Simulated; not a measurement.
Al₂Cu (space group Fm-3m)

```xyz
3
Lattice="0.0000 2.8673 2.8673 2.8673 0.0000 2.8673 2.8673 2.8673 0.0000" Properties=species:S:1:pos:R:3 pbc="T T T"
Al     1.4336     1.4336     1.4336
Al     4.3009     4.3009     4.3009
Cu     2.8673     2.8673     2.8673
```

The slice is a {100} plane (indices of the conventional cell) through the point (0.250, 0.250, 0.250) (fractional), spanned by u = [100] and v = [0 1 -1] in vectors of this cell: u (4.05 Å) and v (4.05 Å, at 90° to u). It covers one period; positions are fractions (u, v).

Calculation: r2SCAN (plane waves to 500 eV, PAW, scalar-relativistic). k mesh 14×14×14. These are valence fields of a PAW run, semicore shells included where kept as valence: close to a nucleus they are smooth pseudo fields. Al2Cu is run without spin polarisation. Al2Cu was relaxed with its symmetry unable to fall. The relaxation of Al2Cu began in I4/mmm and ended in this group. This structure of Al2Cu comes from the Materials Project and wasn't matched to a measured cell, so whether it has been observed is unchecked; the measured ambient cells at hand have space group No. 140.

Question: Sketch the valence electron density on this plane as a map.

Answer: 
| v \ u | 0.00 | 0.11 | 0.21 | 0.32 | 0.43 | 0.54 | 0.64 | 0.75 | 0.86 | 0.96 |
|---|---|---|---|---|---|---|---|---|---|---|
| 0.96 | -1.2 | -1.1 | -0.7 | -0.7 | -0.8 | -0.8 | -0.7 | -0.7 | -0.9 | -1.2 |
| 0.86 | -0.9 | -0.8 | -0.7 | -0.7 | -0.7 | -0.7 | -0.7 | -0.7 | -0.7 | -0.9 |
| 0.75 | -0.7 | -0.7 | -0.7 | -0.7 | -0.7 | -0.7 | -0.7 | -0.7 | -0.7 | -0.7 |
| 0.64 | -0.7 | -0.7 | -0.7 | -0.7 | -0.9 | -0.9 | -0.7 | -0.7 | -0.7 | -0.7 |
| 0.54 | -0.8 | -0.8 | -0.7 | -0.8 | -1.2 | -1.2 | -0.9 | -0.7 | -0.7 | -0.8 |
| 0.43 | -0.8 | -0.8 | -0.7 | -0.7 | -1.1 | -1.2 | -0.9 | -0.7 | -0.7 | -0.8 |
| 0.32 | -0.7 | -0.7 | -0.7 | -0.7 | -0.7 | -0.8 | -0.7 | -0.7 | -0.7 | -0.7 |
| 0.21 | -0.7 | -0.7 | -0.7 | -0.7 | -0.7 | -0.7 | -0.7 | -0.7 | -0.7 | -0.7 |
| 0.11 | -1.1 | -0.9 | -0.7 | -0.7 | -0.8 | -0.8 | -0.7 | -0.7 | -0.8 | -1.1 |
| 0.00 | -1.2 | -1.1 | -0.7 | -0.7 | -0.8 | -0.8 | -0.7 | -0.7 | -0.9 | -1.2 |

Values: log₁₀ of the valence density in e/Å³. The scale is logarithmic, as a density can span decades between atoms and voids.
